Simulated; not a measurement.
In LDA in a plane-wave PAW code, Te$_{2}$Rh in the trigonal phase (P-3m1; Rh on 1a, Te on 2d) relaxes to a = 3.887 Å, c = 5.247 Å. Rh has 6 nearest neighbours from 2.62 Å (octahedral); Te has 3 nearest neighbours from 2.62 Å (trigonal pyramidal). Against the elements it lies at -0.41 eV/atom, with no fitted shifts.

Electronic character: metallic (no gap). Gap from LDA with spin–orbit coupling: none (metallic).

The bulk modulus is 64.3 GPa. Bader charges are Rh -0.36, Te +0.18 e.

The workflow started from an entry of the Crystallography Open Database (COD), which files this formula under 2 space groups. Whether it is the stable phase at ambient conditions was not checked. The LDA relaxation kept the symmetry of its start; whether a distortion lowers the energy is not shown. No spin polarisation was allowed. A crystal of weakly bound layers computed without a dispersion correction: the cell and the soft elastic constants depend strongly on that. With an odd number of electrons in the cell and no spin polarisation, the count alone makes it a metal. The references are the lowest solids computed at this level, not always the standard phases. Spin–orbit coupling is left out wherever it is not named.

Potentials: the later of the program's two PAW sets.
